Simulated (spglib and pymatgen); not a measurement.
**GaS in P6₃/mmc**

Space group P6₃/mmc (No. 194); a = b = 3.591 Å, c = 15.982 Å, α = β = 90.00°, γ = 120.00°

```tsv
atom	site	symmetry	x	y	z
Ga	4e	3m.	0.0000	0.0000	0.1735
S	4f	3m.	0.6667	0.3333	0.1066
```

### Question
Describe the stacking of atomic layers parallel to (110) and the surface mesh of an ideal cut.

### Answer
Surface mesh 6.220 Å × 15.982 Å, angle 90.0°, area 99.41 Å². The stacking repeats (up to a lateral shift) every 1.796 Å. Layers (atoms within 0.1 Å grouped), per mesh:

```csv
layer,height (Å),atoms,gap to next (Å)
1,0.00,Ga4 S4,1.80
```

The structure is the DFT-relaxed one (GGA, GGA+U or r2SCAN) of Materials Project entry mp-556742. (spglib and pymatgen; tolerance 0.01 Å.)
